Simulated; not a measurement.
Phonons of a relaxed structure of Ir by density-functional perturbation theory (low response-accuracy setting, no LO–TO term) at Γ and zone-boundary points with q components 0 or ½ of the primitive reciprocal vectors. Calculation: PBE (plane waves to 420 eV, PAW, scalar-relativistic). Γ-centred k-mesh 16×16×16, Fermi–Dirac smearing 0.05 eV. The values are rounded to 5 cm⁻¹; in metals and narrow-gap cells they move by 10 % and more with mesh and smearing.

```
Ir
1.0
    0.00000     1.93542     1.93542
    1.93542     0.00000     1.93542
    1.93542     1.93542     0.00000
Ir
1
Cartesian
  0.00000   0.00000   0.00000
```

Space group Fm-3m (No. 225), fcc (Cu type).

| q | wavenumbers (cm⁻¹; i marks imaginary) |
|---|---|
| Γ | 0 (×3) |
| L (½, 0, 0) | 105 (×2), 190 |
| X (½, ½, 0) | 145 (×2), 175 |

No instability shows at these points (nothing beyond 15i cm⁻¹, the threshold used here). Other wavevectors were not sampled, so this does not prove stability.

No spin polarisation in the result.
